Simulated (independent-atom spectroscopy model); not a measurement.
## Angle-resolved photoemission from 0.36 nm InP on Si

Simulated: angle-resolved photoelectron peak ratio of a uniform film on a substrate, with effective attenuation lengths from TPP-2M inelastic mean free paths (nominal band gaps) corrected for elastic scattering by the single-scattering albedo, Dirac-Hartree-Slater cross sections, magic-angle geometry in the dipole approximation. Angles are from the surface normal. Film InP (4.3 g/cm³) on Si (2.33 g/cm³), photon energy 1486.7 eV, peaks In 3d5/2 (film) and Si 2s (substrate).

Attenuation lengths: 2.08 nm for the film peak in the film, 2.57 nm for the substrate peak in the film and 2.75 nm in the substrate.

The ratio is R = R∞·[1 − exp(−d/(L_f cos θ))]/exp(−d/(L_s cos θ)), with L_f and L_s the first two lengths and R∞ = 3.689 the ratio of the bulk signals, which holds the third.

```tsv
emission angle (°)	film/substrate ratio
0	0.674
10	0.685
20	0.719
30	0.785
40	0.895
45	0.975
50	1.08
55	1.23
```
